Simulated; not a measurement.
According to the unnamed program at the PBE+D3(BJ) level (PAW), Ba in the nearly bcc (W type) structure relaxes to a = 4.918 Å, c = 4.934 Å when described as tetragonal (I4/mmm). Strictly, the relaxed cell is very slightly orthorhombic (Fmmm), and a is a mean over the two nearly equal directions.

Electronic character: metallic (no gap).

The cell lies within 0.08 Å of space group Im-3m (bcc (W type)), so the lower symmetry may be a remainder of the relaxation. The PBE+D3(BJ) relaxation kept the symmetry of its start. The pairwise dispersion correction was not fitted to metals. Axis ratios of metals converge slowly with the k-mesh, so a and c are less sure than the volume. Spin–orbit coupling is left out wherever it is not named.

Potentials: the later of the program's two PAW sets.
